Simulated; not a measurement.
### Question
TiPt (CsCl type, Pm-3m) is relaxed with PBEsol in a plane-wave PAW code. What lattice parameters of the conventional cell result?

### Answer
a = 3.141 Å.

The workflow started from an entry of the Crystallography Open Database (COD). Its standing as an ambient phase is unchecked. Symmetry was held in the PBEsol relaxation. At this level the phase is mechanically unstable. The run is not spin-polarised. Spin–orbit coupling is left out wherever it is not named.

Potentials: the later of the program's two PAW sets.
